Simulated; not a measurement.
LaTiHO2 in space group P4/mmm (No. 123; La on 1d, Ti on 1a, O on 2f, H on 1b), the unnamed program at the PBEsol level (PAW), all energies at zero smearing, with the estimated change up to a 700 eV cutoff added, with one set of potentials and settings (totals compare only within such a set). Cell of 5 atoms (1 La, 1 Ti, 2 O, 1 H): -9779.216 eV.

| element | reference phase | E (eV/atom) |
|---|---|---|
| La | P6_3/mmc, 4 atoms in the cell | -6161.4715 |
| Ti | P6/mmm, 3 atoms in the cell | -2473.9163 |
| O | C2/m, 4 atoms in the cell, spin-polarised | -558.3609 |
| H | Cmce, 4 atoms in the cell | -15.6186 |

Formation energy per atom, worked out: (-9779.216 − 1×(-6161.4715) − 1×(-2473.9163) − 2×(-558.3609) − 1×(-15.6186))/5 = -2.297 eV/atom (-222 kJ per mol of atoms), at 0 K, without zero-point energy or fitted corrections.

The start of the workflow was typed in or built on a structure type; neither database checked (COD, Materials Project) lists it. Its standing as an ambient phase is unchecked. Symmetry was held in the PBEsol relaxation; whether a distortion lowers the energy is not shown. The workflow began spin-polarised and lost its moments. The references are the lowest solids computed at this level, not always the standard phases (solids in place of the gases). Scalar-relativistic: spin–orbit coupling is off unless named, which matters more the heavier the elements.

Potentials: the earlier of the program's two PAW sets. The files were generated under PBE; for other functionals the program regenerates the frozen cores, and for LDA and PBEsol the local potential too.
